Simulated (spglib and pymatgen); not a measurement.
```yaml
crystal:
  lattice:
    - [4.97293, 2.87112, 1.10532]
    - [-4.97293, 2.87112, 1.10532]
    - [0.00000, -5.74224, 1.10532]
  atoms:
    - { symbol: Ni, position: [0.73745, 0.99279, 0.99279] }
    - { symbol: Ni, position: [0.99279, 0.73745, 0.99279] }
    - { symbol: Ni, position: [0.99279, 0.99279, 0.73745] }
    - { symbol: Se, position: [0.61415, 0.27541, 0.27541] }
    - { symbol: Se, position: [0.27541, 0.61415, 0.27541] }
    - { symbol: Se, position: [0.27541, 0.27541, 0.61415] }
```

**Question.** Compute the reciprocal basis b1, b2, b3 (a_i·b_j = 2π δ_ij).

**Answer.** rows in 1/Å:
```
 0.6317   0.3647   1.8948
-0.6317   0.3647   1.8948
 0.0000  -0.7295   1.8948
```

Zone volume 2.620 Å⁻³.

**Question.** How many irreducible k-points remain of a Γ-centred 14×14×14 mesh, with time reversal?

**Answer.** 288 of 2744.

Coordinates from mp-15651 of the Materials Project (computed, not measured). (spglib and pymatgen; tolerance 0.01 Å.)
